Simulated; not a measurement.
According to plane-wave PAW PBEsol, ZnNi in the CsCl type structure (Pm-3m) relaxes to a = 2.842 Å. Against the elements it lies at -0.26 eV/atom, with no fitted shifts.

Electronic character: metallic (no gap).

The bulk modulus is 172 GPa. The relaxed-ion elastic constants in GPa are C11 = 158, C12 = 179, C44 = 124. The highest mode at Γ lies at 31.2 meV.

The workflow started from a Materials Project entry (that database holds measured and hypothetical structures alike); the Crystallography Open Database files this formula in space group No. 221, but the cells were not matched. Its standing as an ambient phase is unchecked. Symmetry was held in the PBEsol relaxation. At this level the phase is mechanically unstable. The run is not spin-polarised. As this level gives no gap, shear constants depend on the k-mesh and smearing (Fermi–Dirac, 0.1 eV here). The references are the lowest solids computed at this level, not always the standard phases.

Potentials: the later of the program's two PAW sets.
